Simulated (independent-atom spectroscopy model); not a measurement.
## X-ray reflectivity of MgO / Si

Model calculation of the specular X-ray reflectivity by Parratt recursion with Névot-Croce roughness and Henke factors; no beam divergence or background; θ is the grazing angle of incidence, not 2θ. Photon energy 8047.8 eV; layers from the top.

```
layer  density (g/cm³)  thickness (nm)  roughness of its top (nm)
  MgO             3.34            22.4                       0.22
   Si             2.33       substrate                       0.23
```

```
θ (°)  log₁₀ R
 0.09     0.00
 0.13    -0.01
 0.17    -0.01
 0.21    -0.01
 0.25    -0.08
 0.29    -0.50
 0.33    -1.61
 0.37    -1.35
 0.41    -1.52
 0.45    -2.09
 0.49    -2.38
 0.53    -2.14
 0.57    -2.22
 0.61    -2.60
 0.65    -3.01
 0.69    -2.80
 0.73    -2.70
 0.77    -2.88
 0.81    -3.32
 0.85    -3.42
 0.89    -3.17
 0.93    -3.16
 0.97    -3.41
 1.01    -3.82
 1.05    -3.72
 1.09    -3.51
 1.13    -3.54
 1.17    -3.84
 1.21    -4.18
 1.25    -3.98
 1.29    -3.80
 1.33    -3.88
 1.37    -4.20
 1.41    -4.46
 1.45    -4.21
 1.49    -4.06
 1.53    -4.18
 1.57    -4.52
 1.61    -4.69
 1.65    -4.42
 1.69    -4.31
 1.73    -4.45
 1.77    -4.81
 1.81    -4.89
 1.85    -4.62
 1.89    -4.53
 1.93    -4.70
 1.97    -5.07
 2.01    -5.07
 2.05    -4.80
 2.09    -4.75
 2.13    -4.94
 2.17    -5.30
 2.21    -5.23
 2.25    -4.98
 2.29    -4.95
 2.33    -5.17
 2.37    -5.51
 2.41    -5.39
 2.45    -5.15
```

The reflectivity stays below one half from 0.29° on. Away from its ends the grid shows 12 minima deeper than 0.02 in log₁₀ R, and log₁₀ R is -5.1 at 2.45°.
